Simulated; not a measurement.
**Question.** Each is relaxed and computed with r²SCAN in a plane-wave PAW code. Which is the only one with a gap?
A. Cs2YAgF6, Fm-3m (Cs on 8c, Y on 4b, Ag on 4a, F on 24e)
B. CsAs2Ru2, I4/mmm (Cs on 2a, As on 4e, Ru on 4d)
C. LaSi2Ag2, I4/mmm (Ag on 4d, Si on 4e, La on 2a)
D. Y3GaC, anti-perovskite

**Answer.** A, Cs2YAgF6, Fm-3m (Cs on 8c, Y on 4b, Ag on 4a, F on 24e). Cs2YAgF6: gap 3.89 eV (indirect); CsAs2Ru2: metal; LaSi2Ag2: metal; Y3GaC: metal. Standing as an ambient phase not checked: Cs2YAgF6, Fm-3m (Cs on 8c, Y on 4b, Ag on 4a, F on 24e); CsAs2Ru2, I4/mmm (Cs on 2a, As on 4e, Ru on 4d); LaSi2Ag2, I4/mmm (Ag on 4d, Si on 4e, La on 2a); Y3GaC, anti-perovskite. All cells were relaxed under the symmetry of their starts (and spin orders); stability against distortions was not tested throughout. Rows with no word on spin ran without spin polarisation. Spin–orbit coupling is left out wherever it is not named.

Potentials: the later of the program's two PAW sets.
